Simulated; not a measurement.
**Relaxation of KP2Rh2**

All numbers below come from an electronic-structure code, DFT PBEsol, scalar-relativistic, plane waves, PAW. Settings: 420 eV cutoff, 10×10×4 k-mesh, Gaussian smearing of 0.10 eV, no spin polarisation.

What was changed: uniaxial strain along c, with a, b and atoms relaxed: +1.5 %.

Command:

```bash
dft run input.yaml --threads 1 --pin off --max-ram 2560MiB --backend cpu --events-out ev --progress --plain --runs-dir out
```

Input:

```yaml
crystal:
  lattice:
    - [3.8659702889, 0.0, 0.0]
    - [0.0, 3.8659702889, 0.0]
    - [0.0, 0.0, 13.0991162221]
  atoms:
    - { symbol: K, position: [0.0, 0.0, 0.0] }
    - { symbol: K, position: [0.5, 0.5, 0.5] }
    - { symbol: P, position: [0.0, 0.0, 0.348556539] }
    - { symbol: P, position: [0.5, 0.5, 0.151443461] }
    - { symbol: P, position: [0.5, 0.5, 0.848556539] }
    - { symbol: P, position: [0.0, 0.0, 0.651443461] }
    - { symbol: Rh, position: [0.0, 0.5, 0.25] }
    - { symbol: Rh, position: [0.5, 0.0, 0.25] }
    - { symbol: Rh, position: [0.5, 0.0, 0.75] }
    - { symbol: Rh, position: [0.0, 0.5, 0.75] }
basis:
  ecutwfc: 420
kpoints:
  mp_grid: { grid: [10, 10, 4] }
hamiltonian:
  xc: pbesol
scf:
  occupations: { method: gaussian, width: 0.1 }
output:
  forces: true
  stress: true
  eigenvalues: true
relax:
  adjacent_minimum: "off"
  f_tol: 0.008
  max_steps: 40
  cell: { stress_tol: 0.015, fix: [c, angles] }
```

F is the free energy. Steps run on the plane waves of an earlier cell, but the last one, and at times one on the way, on a freshly chosen basis, so a repeated geometry can differ a little in energy. The held parts of the cell keep their stress, so P needn't end at zero.

Steps:

```json
{"step": "1", "F − F(1) (eV)": "0.0000", "largest force component (eV/Å)": "0.190", "V (Å³/atom)": "19.578", "P (GPa)": "-0.39"}
{"step": "2", "F − F(1) (eV)": "-0.0046", "largest force component (eV/Å)": "0.015", "V (Å³/atom)": "19.717", "P (GPa)": "-0.45"}
{"step": "3", "F − F(1) (eV)": "-0.0054", "largest force component (eV/Å)": "0.002", "V (Å³/atom)": "19.662", "P (GPa)": "-0.23"}
{"step": "4", "F − F(1) (eV)": "-0.0056", "largest force component (eV/Å)": "0.002", "V (Å³/atom)": "19.662", "P (GPa)": "-0.23"}
```

Relaxed structure:

```yaml
crystal:
  lattice:
    - [3.87432, 0.00000, 0.00000]
    - [0.00000, 3.87432, 0.00000]
    - [0.00000, 0.00000, 13.09912]
  atoms:
    - { symbol: K, position: [0.00000, 0.00000, 0.00000] }
    - { symbol: K, position: [0.50000, 0.50000, 0.50000] }
    - { symbol: P, position: [0.00000, 0.00000, 0.34748] }
    - { symbol: P, position: [0.50000, 0.50000, 0.15252] }
    - { symbol: P, position: [0.50000, 0.50000, 0.84748] }
    - { symbol: P, position: [0.00000, 0.00000, 0.65252] }
    - { symbol: Rh, position: [0.00000, 0.50000, 0.25000] }
    - { symbol: Rh, position: [0.50000, 0.00000, 0.25000] }
    - { symbol: Rh, position: [0.50000, 0.00000, 0.75000] }
    - { symbol: Rh, position: [0.00000, 0.50000, 0.75000] }
```

Symmetry: I4/mmm, No. 139, tetragonal system. The conventional cell has a = 3.874 Å, b = 3.874 Å, c = 13.099 Å, α = 90.00°, β = 90.00°, γ = 90.00°. K (site symmetry 4/mmm) has 8 P at 3.39 Å and 8 Rh at 3.80 Å and 4 K at 3.87 Å as nearest neighbours. P (site symmetry 4mm) has 4 Rh at 2.32 Å as nearest neighbours. Rh (site symmetry -4m2) is surrounded by 4 P at 2.32 Å.

The run converged. The run took 3.3 min on 1 thread of Arm Neoverse V2, on a shared host, peak memory 0.79 GiB.